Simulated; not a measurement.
Si2W in space group Cmcm (No. 63; Si on 4c, Si on 4c, W on 4c) at seven volumes, LDA (plane waves, PAW), shape and atoms relaxed at each. One row is withheld.

```tsv
V (Å³/atom)	P (GPa)
13.067	18.45
13.498	11.38
13.929	5.28
14.359	0.00
14.790	-3.78
15.221	?
15.652	-9.60
```

### Question
Fit the shown pressures and predict the withheld one.

### Answer
P = (3/2)B₀(x^(7/2) − x^(5/2))[1 + (3/4)(B′ − 4)(x − 1)] with x = (V₀/V)^(2/3). Least squares on the six rows gives V₀ = 14.383 Å³/atom, B₀ = 146 GPa, B′ = 5.84. At V = 15.221, x = 0.9630 and P = -7.01 GPa. The run itself gave -7.38 GPa.

The cell is a constructed one: a structure type filled with these elements; neither database checked (COD, Materials Project) lists it. It is not the phase usual at ambient conditions (space group No. 139). The cell was relaxed with LDA under the symmetry of its start; whether a distortion lowers the energy is not shown. No spin polarisation was allowed. Spin–orbit coupling is left out wherever it is not named.

Potentials: the later of the program's two PAW sets.
